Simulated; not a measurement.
AlRh$_{3}$N:
```
AlRh3N
1.0
    4.01030     0.00000     0.00000
    0.00000     4.01030     0.00000
    0.00000     0.00000     4.01030
Al Rh N
1 3 1
Direct
  0.00000   0.00000   0.00000
  0.00000   0.50000   0.50000
  0.50000   0.00000   0.50000
  0.50000   0.50000   0.00000
  0.50000   0.50000   0.50000
```
The run is spin-polarised, on a 10×10×10 k-mesh, and ends weakly ferromagnetic: 0.52 μB per cell, about 0.15 μB on each Rh.

Relaxed with r²SCAN. Special points in fractions of this cell's reciprocal vectors: Γ (0.000, 0.000, 0.000); X (0.000, 0.500, 0.000); M (0.500, 0.500, 0.000); R (0.500, 0.500, 0.500).

### Question
List the band energies nearest the Fermi level at these points for plane-wave PAW r²SCAN.

### Answer
In eV from the Fermi level; about four levels below and three above (degenerate sets whole), none deeper than 8.9 eV; points with the same levels are listed once.

```
k                            below                above
---  -----------------------------  -------------------
Γ ↑        -0.24 -0.24 -0.24 -0.09       1.51 1.51 1.51
X ↑        -1.27 -0.76 -0.76 -0.24  2.45 2.56 4.91 4.91
M ↑         -1.95 -1.37 -0.81 0.00       0.49 0.49 3.12
R ↑  -1.55 -1.55 -0.36 -0.36 -0.36       2.24 2.24 2.24
Γ ↓  -2.07 -2.07 -2.07 -1.78 -1.78  0.04 0.05 0.05 0.05
X ↓        -1.90 -1.16 -0.50 -0.50       0.06 2.54 2.60
M ↓        -1.98 -1.68 -1.29 -0.76       0.26 0.69 0.69
R ↓  -1.47 -1.47 -0.15 -0.15 -0.15       2.42 2.42 2.42
```

Space group Pm-3m (anti-perovskite). The start of the workflow was typed in or built on a structure type; neither database checked (COD, Materials Project) lists it. Whether it is the stable phase at ambient conditions was not checked. The cell was relaxed with r²SCAN under the symmetry of its start; whether a distortion lowers the energy is not shown. Spin order of the final state: ferromagnetic, the only order run, not a proven ground state. The moment is not converged in the k-mesh (1.01, 0.75 and 0.52 μB per cell on 6×6×6, 8×8×8 and 10×10×10, at nearly the same volume), so the splitting between ↑ and ↓ levels, and which side of the Fermi level the nearest ones fall on, hold for this mesh only. The volume moved by 18 % from the start of the relaxation. Other orbital occupations within this spin state were not tried. No Hubbard U is applied. Spin–orbit coupling is left out wherever it is not named.

Potentials: the earlier of the program's two PAW sets. The files were generated under PBE; for other functionals the program regenerates the frozen cores, and for LDA and PBEsol the local potential too.
